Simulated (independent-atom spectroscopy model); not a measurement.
**X-ray reflectivity of MgO / Al₂O₃ / SiO₂**

Calculated: specular X-ray reflectivity by Parratt recursion with Névot-Croce roughness and Henke factors; no beam divergence or background; θ is the grazing angle of incidence, not 2θ. Photon energy 8047.8 eV; layers from the top.

```tsv
layer	density (g/cm³)	thickness (nm)	roughness of its top (nm)
MgO	3.29	5.32	0.26
Al₂O₃	3.38	8.61	0.85
SiO₂	2.2	substrate	0.47
```

(θ (°), log₁₀ R): (0.100, 0.00), (0.150, -0.01), (0.200, -0.01), (0.250, -0.21), (0.300, -0.59), (0.350, -1.24), (0.400, -2.10), (0.450, -2.15), (0.500, -2.02), (0.550, -2.14), (0.600, -2.44), (0.650, -2.92), (0.700, -3.19), (0.750, -3.00), (0.800, -2.91), (0.850, -3.00), (0.900, -3.25), (0.950, -3.63), (1.000, -3.83), (1.050, -3.67), (1.100, -3.56), (1.150, -3.60), (1.200, -3.80), (1.250, -4.12), (1.300, -4.33), (1.350, -4.21), (1.400, -4.08), (1.450, -4.08), (1.500, -4.22), (1.550, -4.48), (1.600, -4.70), (1.650, -4.65), (1.700, -4.53), (1.750, -4.50), (1.800, -4.59), (1.850, -4.79), (1.900, -5.01), (1.950, -5.04), (2.000, -4.93), (2.050, -4.88), (2.100, -4.93), (2.150, -5.09), (2.200, -5.28), (2.250, -5.36), (2.300, -5.30), (2.350, -5.24), (2.400, -5.26), (2.450, -5.37), (2.500, -5.54), (2.550, -5.64)

The reflectivity stays below one half from 0.3° on. Away from its ends the grid shows 7 minima deeper than 0.02 in log₁₀ R, and log₁₀ R is -5.6 at 2.55°.
